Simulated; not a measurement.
Each is relaxed and computed with an electronic-structure code at the r²SCAN level (PAW). Which is the only metal?
A. ZnGeO3, R-3 (Zn on 6c, Ge on 6c, O on 18f)
B. LaGeRu, P4/nmm (La on 2c, Ge on 2c, Ru on 2a)
C. KLaGeS4, P2_1 (Pearson symbol mP14)
D. YSF, P4/nmm (Y on 2c, S on 2c, F on 2a)

B, LaGeRu, P4/nmm (La on 2c, Ge on 2c, Ru on 2a). LaGeRu: metal; KLaGeS4: gap 2.84 eV (indirect); YSF: gap 1.77 eV (direct); ZnGeO3: gap 3.19 eV (indirect). Standing as an ambient phase not checked: LaGeRu, P4/nmm (La on 2c, Ge on 2c, Ru on 2a); KLaGeS4, P2_1 (Pearson symbol mP14); YSF, P4/nmm (Y on 2c, S on 2c, F on 2a); ZnGeO3, R-3 (Zn on 6c, Ge on 6c, O on 18f). All cells were relaxed under the symmetry of their starts (and spin orders); stability against distortions was not tested throughout. Rows with no word on spin ran without spin polarisation. Spin–orbit coupling is left out wherever it is not named.

Potentials: the later of the program's two PAW sets.
